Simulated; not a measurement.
Consider the following.

YbSi2:
```cif
data_Si2Yb
_chemical_formula_sum 'Yb1 Si2'
_space_group_name_H-M_alt 'P 1'
_space_group_IT_number 1
_cell_length_a 3.96623
_cell_length_b 3.96623
_cell_length_c 3.75644
_cell_angle_alpha 90.000
_cell_angle_beta 90.000
_cell_angle_gamma 120.000
loop_
_space_group_symop_operation_xyz
  'x, y, z'
loop_
_atom_site_label
_atom_site_type_symbol
_atom_site_fract_x
_atom_site_fract_y
_atom_site_fract_z
_atom_site_occupancy
Yb1 Yb 0.00000 0.00000 0.00000 1
Si1 Si 0.66667 0.33333 0.50000 1
Si2 Si 0.33333 0.66667 0.50000 1
```

This is the LDA-relaxed structure.

Q: All from plane-wave PAW LDA, unless another level is named. Give the electronic character.

A: metallic (no gap).

Q: Predict the density of states at the Fermi level.

A: 0.25 states/eV per atom (mean over ±0.08 eV).

Q: Give the formation energy from the elements (no fitted shifts).

A: -57 kJ/mol of atoms.

Space group P6/mmm. The workflow started from a Materials Project entry (that database holds measured and hypothetical structures alike); the Crystallography Open Database files this formula in space group No. 191, but the cells were not matched. Whether it is the stable phase at ambient conditions was not checked. The cell was relaxed with LDA under the symmetry of its start; of distortions, only those at the zone centre were tested. The run is not spin-polarised. The 4f shell is in the valence. No Hubbard U is applied. The references are the lowest solids computed at this level, not always the standard phases. Spin–orbit coupling is left out wherever it is not named.

Potentials: the later of the program's two PAW sets.
